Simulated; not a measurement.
# SbPb: course of a relaxation

Level of theory: DFT PBEsol, scalar-relativistic, plane waves, PAW. Settings: 420 eV cutoff, 16×16×10 k-mesh, Gaussian smearing of 0.10 eV, no spin polarisation.

What was changed: relaxed at 90 GPa.

A cell with an odd number of electrons and no spin polarisation is a metal by construction and may be lower with spin. Spin–orbit coupling is left out, which can shift energies with elements as heavy as these.

Other phases may be more stable at this pressure.

Input:

```yaml
crystal:
  lattice:
    - [1.6458365192, -2.3123373338, 0.0]
    - [1.6458365192, 2.3123373338, 0.0]
    - [0.0, 0.0, 4.6938036875]
  atoms:
    - { symbol: Sb, position: [0.5, 0.5, 0.5] }
    - { symbol: Pb, position: [0.0, 0.0, 0.0] }
basis:
  ecutwfc: 420
kpoints:
  mp_grid: { grid: [16, 16, 10] }
hamiltonian:
  xc: pbesol
scf:
  occupations: { method: gaussian, width: 0.1 }
output:
  forces: true
  stress: true
  eigenvalues: true
relax:
  adjacent_minimum: "off"
  f_tol: 0.008
  max_steps: 50
  cell: { stress_tol: 0.08, p_target: 90.0 }
```

F is the free energy. Steps run on the plane waves of an earlier cell, but the last one, and at times one on the way, on a freshly chosen basis, so a repeated geometry can differ a little in energy. The relaxation lowers the enthalpy F + PV at the target pressure, so F itself can rise.

At step 2 F + PV rises: a step can overshoot before the optimiser corrects it.

Steps:

```tsv
step	F − F(1) (eV)	largest force component (eV/Å)	V (Å³/atom)	P (GPa)
1	0.0000	0.000	17.863	73.78
2	3.2167	0.000	15.377	141.17
3	0.6720	0.000	17.194	87.71
4	0.7889	0.000	17.089	90.13
5	0.7824	0.000	17.095	90.00
6	0.7831	0.000	17.095	90.01
```

Relaxed structure:

```yaml
crystal:
  lattice:
    - [1.61987, -2.27964, 0.00000]
    - [1.61987, 2.27964, 0.00000]
    - [0.00000, 0.00000, 4.62931]
  atoms:
    - { symbol: Sb, position: [0.50000, 0.50000, 0.50000] }
    - { symbol: Pb, position: [0.00000, 0.00000, 0.00000] }
```

It takes space group Cmmm (No. 65, orthorhombic). Conventional cell: a = 3.240 Å, b = 4.559 Å, c = 4.629 Å, α = 90.00°, β = 90.00°, γ = 90.00°. Sb (site symmetry mmm) is surrounded by 4 Sb at 2.80 Å and 4 Pb at 2.83 Å. Pb (site symmetry mmm) is surrounded by 4 Pb at 2.80 Å and 4 Sb at 2.83 Å.

The run converged. The run took of the order of 120 core-seconds.